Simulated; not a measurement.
Values for one crystal, relaxed and computed with plane-wave PAW PBEsol; other levels are named.

| Quantity | Value |
|---|---|
| Volume per atom | 15.56 Å³ |
| Electronic character | metallic (no gap) |
| Poisson's ratio | 0.32 |
| Formation energy from the elements (no fitted shifts) | -0.53 eV/atom |
| Debye temperature from the elastic constants | 368 K |
| Elastic constants (relaxed ions, GPa) | C11 = 465, C12 = 144, C13 = 215, C33 = 461, C44 = 148, C66 = 54.5 |
| Hill bulk and shear moduli | 281 and 115 GPa |

**Question.** Which compound is it?
A) InAg3, Cu3Au type
B) NbIr, L1₀ or tetragonal B2
C) BePd, CsCl type
D) FeCo, Fd-3m (Fe on 8b, Co on 8a)

**Answer.** B, NbIr, L1₀ or tetragonal B2

Space group P4/mmm (L1₀ or tetragonal B2). The workflow started from an entry of the Crystallography Open Database (COD). Whether it is the stable phase at ambient conditions was not checked. The PBEsol relaxation kept the symmetry of its start; its stability against distortions is not shown here. No spin polarisation was allowed. As this level gives no gap, shear constants depend on the k-mesh and smearing (Fermi–Dirac, 0.1 eV here). The references are the lowest solids computed at this level, not always the standard phases. Scalar-relativistic: spin–orbit coupling is off unless named, which matters more the heavier the elements.

Potentials: the later of the program's two PAW sets.
